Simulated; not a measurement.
Input:

Input:
```yaml
crystal:
  lattice:
    - [3.2855709468, 0.0, 0.0]
    - [0.0, 3.2855709468, 0.0]
    - [0.0, 0.0, 3.2855709468]
  atoms:
    - { symbol: Pt, position: [0.0, 0.0, 0.0] }
    - { symbol: Sc, position: [0.5, 0.5, 0.5] }
kpoints:
  mp_grid: { grid: [12, 12, 12] }
  band_path:
    path:
      - [[0.0, 0.0, 0.0], [0.0, 0.5, 0.0], [0.5, 0.5, 0.0], [0.0, 0.0, 0.0], [0.5, 0.5, 0.5], [0.0, 0.5, 0.0]]  # Γ-X-M-Γ-R-X
      - [[0.5, 0.5, 0.5], [0.5, 0.5, 0.0]]  # R-M
    npoints: 18
hamiltonian:
  xc: r2scan
  pseudopotentials: { kind: paw }
scf:
  n_extra_bands: 8
  convergence: { dr2_threshold: 0.0000000001 }
  occupations: { method: gaussian, width: 0.1 }
checkpoint: { write: metal.run }
output:
  forces: true
  stress: true
  eigenvalues: true
  cutoff_correction: 700 eV
  dos:
    e_range: [-15.0, 12.0]
    de: 0.05
    nscf_kmesh: { grid: [19, 19, 19] }
    projected: { site_lists: { cell: [Pt, Sc] } }
```

Output (shortened):

```
Pseudopotential: Pt, paw, valence charge 18
Pseudopotential: Sc, paw, valence charge 11
Functional definition: r2SCAN
Crystal: 2 atoms, lattice volume = 35.468 Å³
Basis set: ecut = 500 eV, 895 PW (Γ), exchange–correlation on 96×96×96 points (64 copies of the dense FFT grid, shifted against one another)
Bands: 23, of which v1, the nominal top of the filled ones, is band 15 counted from 1 (14 counted from 0)
Symmetry: 48 space group operations
Space group: Pm-3m (ITA 221), of the structure as read, at distance tolerance 3.3e-5 Å
k-points: 84 of 1728
SCF iter   1: F=—  HF=-14680.010561 eV  |F-HF|=—  |Δ(HF+E_count)|=         —  Δρ=2.03e-2  dr2=2.65e-1  dr2_τ=2.89e-2  ethr=1.77e-3  ⟨swp⟩=5.0  Hψ=7883  notcnv=0  defer=25
preconditioner: auto → none
SCF iter   2: F=—  HF=-14679.999656 eV  |F-HF|=—  |Δ(HF+E_count)|=   1.09e-2  Δρ=5.45e-3  dr2=1.69e-2  dr2_τ=7.04e-3  ethr=9.13e-4  ⟨swp⟩=2.0  Hψ=3129  notcnv=0  defer=171
SCF iter   3: F=—  HF=-14680.000128 eV  |F-HF|=—  |Δ(HF+E_count)|=   4.73e-4  Δρ=2.66e-3  dr2=2.02e-3  dr2_τ=3.17e-4  ethr=5.83e-5  ⟨swp⟩=2.3  Hψ=2930  notcnv=0  defer=171
SCF iter   4: F=—  HF=-14680.000666 eV  |F-HF|=—  |Δ(HF+E_count)|=   5.38e-4  Δρ=1.45e-3  dr2=7.46e-4  dr2_τ=5.50e-5  ethr=6.97e-6  ⟨swp⟩=2.2  Hψ=2441  notcnv=0  defer=171
SCF iter   5: F=—  HF=-14680.000674 eV  |F-HF|=—  |Δ(HF+E_count)|=   7.60e-6  Δρ=2.65e-4  dr2=1.83e-5  dr2_τ=2.71e-6  ethr=2.57e-6  ⟨swp⟩=2.4  Hψ=2612  notcnv=0  defer=171
SCF iter   6: F=—  HF=-14680.000692 eV  |F-HF|=—  |Δ(HF+E_count)|=   1.85e-5  Δρ=4.74e-5  dr2=8.20e-7  dr2_τ=9.26e-8  ethr=6.32e-8  ⟨swp⟩=2.4  Hψ=2637  notcnv=0  defer=171
SCF iter   7: F=—  HF=-14680.000698 eV  |F-HF|=—  |Δ(HF+E_count)|=   5.59e-6  Δρ=1.02e-5  dr2=3.41e-8  dr2_τ=1.37e-9  ethr=2.83e-9  ⟨swp⟩=2.0  Hψ=2236  notcnv=0  defer=171
SCF iter   8: F=—  HF=-14680.000698 eV  |F-HF|=—  |Δ(HF+E_count)|=   4.24e-8  Δρ=1.94e-6  dr2=2.41e-9  dr2_τ=2.20e-10  ethr=1.18e-10  ⟨swp⟩=2.1  Hψ=2555  notcnv=0  defer=171
SCF iter   9: F=-14680.000698 eV  HF=-14680.000698 eV  |F-HF|=1.46e-11  |Δ(HF+E_count)|=   1.23e-9  Δρ=3.47e-7  dr2=7.95e-11  dr2_τ=5.07e-13  ethr=1.00e-12  ⟨swp⟩=7.0  Hψ=8135  notcnv=0
SCF 1 converged in 9 iterations: F = -14680.000698 eV  dr2 = 7.95e-11
NSCF: frozen V_eff on 110 k-points
NSCF: frozen V_eff on 220 k-points
SCF converged after 9 iterations
Free energy (F): -14680.000698 eV
Harris-Foulkes:  -14680.000698 eV  (|F-HF|=1.46e-11)
Internal energy: -14679.993416 eV  (E = F + TS)
E sigma→0 (E₀):  -14679.997057 eV
Entropy (-TS):   -0.007282 eV (-3.641 meV/atom)
Estimated correction to a cutoff of 700 eV: -0.004752 eV
Fermi energy:    16.861935 eV
--- Per-component energies (eV) ---
  E_band       = -368.576138
  E_kinetic    = 901.556560
  E_local      = -2526.100434  (includes V_loc(G=0)·N_el)
  E_nonlocal   = 280.832616
  E_hartree    = 923.281389
  E_xc         = -352.788205
  E_vxc        = -483.517975  (∫ρ·V_xc dr)
  E_paw        = -10443.619414  (= ΣΔE_a)
  E_vpaw       = -419.589593  (= ΣTr[D̂ρ^β])
  E_aug_tail   = 0.000162  (compensation charges beyond the density's cutoff)
  E_vtau       = 31.680057  (kinetic-family band-sum trace: ∫τ·v_τ [+ j·A + Jᵃ·Aᵃ] dr)
  E_ewald      = -3462.686104
  E_core_change = -0.469986  (= ΣΔE_core)
  E_smearing   = -0.007282  (= −TS)
  E_closure    = 0.000000  (closes the sum)
  Σ components = -14680.000698   (vs F -14680.000698, Δ=0.00e0)
  [band-id]    e_kinetic+e_local+e_nonlocal+2·e_hartree+e_vxc+e_vpaw+e_augmentation_tail+e_vtau = -368.575829   (vs E_band -368.576138, Δ=3.09e-4)
--- Forces (eV/Å), atoms counted from 1 ---
  atom   1  Pt     0.00000000     0.00000000     0.00000000
  atom   2  Sc     0.00000000     0.00000000     0.00000000
  max |Σ_I F_I| component: 0.0 eV/Å
--- Stress (GPa, compression-positive) ---
       -0.000252       0.000000       0.000000
        0.000000      -0.000252       0.000000
        0.000000       0.000000      -0.000252
  P = ⅓ Tr σ = -0.0003 GPa (-0.003 kbar)
--- Band table (eV; the first three rows and the last of 84) ---
  k-point 0: bands = ["-83.8015", "-37.4042", "-37.4042", "-37.4042", "-35.2226", "-12.7559", "-12.7559", "-12.7559", "8.4295", "11.4887", "11.4887", "13.9139", "13.9139", "13.9139", "18.5339", "18.5339", "20.4545", "20.4545", "20.4545", "24.4012", "24.4012", …
  k-point 1: bands = ["-83.8015", "-37.4076", "-37.4040", "-37.4040", "-35.2204", "-12.7713", "-12.7552", "-12.7552", "8.5600", "11.5342", "11.5702", "13.8824", "13.8824", "13.9377", "18.4379", "18.5533", "20.1861", "20.1861", "20.4072", "23.8536", "24.8320", …
  k-point 2: bands = ["-83.8013", "-37.4168", "-37.4034", "-37.4034", "-35.2145", "-12.8132", "-12.7532", "-12.7532", "8.9372", "11.6643", "11.8040", "13.7981", "13.7981", "14.0041", "18.1720", "18.5524", "19.6177", "19.6177", "20.2769", "22.6722", "25.8835", …
  k-point 83: bands = ["-83.7987", "-37.4370", "-37.4370", "-37.4370", "-35.1667", "-12.9252", "-12.9252", "-12.9252", "12.3364", "12.3364", "12.3364", "15.2784", "15.2784", "15.4513", "15.4513", "15.4513", "20.0122", "20.7254", "20.7254", "25.8545", …
```

Cost: very roughly 29 core-seconds on shared cores.

The workflow started from an entry of the Crystallography Open Database (COD). Its standing as an ambient phase is unchecked. The r²SCAN relaxation kept the symmetry of its start; its stability against distortions is not shown here. The run is not spin-polarised. Scalar-relativistic: spin–orbit coupling is off unless named, which matters more the heavier the elements.

Potentials: the later of the program's two PAW sets.

The program is a plane-wave DFT code.
